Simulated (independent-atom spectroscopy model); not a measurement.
Calculated for a thin film: kinematic factor at the mean atomic weight, Rutherford cross section in the laboratory frame with L'Ecuyer screening, area = atoms × cross section. Energy loss, isotope splitting and nuclear resonances are left out, resolution is ideal, and atoms about as light as the ion give no peak. Conditions: 2 MeV ⁴He ions, scattering angle 165°.

**Question.** Every element of the compound shows at least one peak. Which elements are present, and in what ratio?

| energy (keV) | relative intensity |
| --- | --- |
| 150 | 0.28 |
| 732 | 13.7 |
| 862 | 2.6 |
| 1531 | 100.0 |

In this model the signal per atom, relative to the largest, is 0.00570 for the peak at 150, 0.0784 for the peak at 732, 0.103 for the peak at 862, 1.00 for the peak at 1531.

**Answer.** Li₂Co₄O₇F. Assignments: 150 Li, 732 O, 862 F, 1531 Co. Intensity over signal per atom gives Li 0.28/0.00570 ≈ 50, O 13.7/0.0784 ≈ 180, F 2.6/0.103 ≈ 25, Co 100.0/1.00 ≈ 100, in the ratio 2 : 7 : 1 : 4.
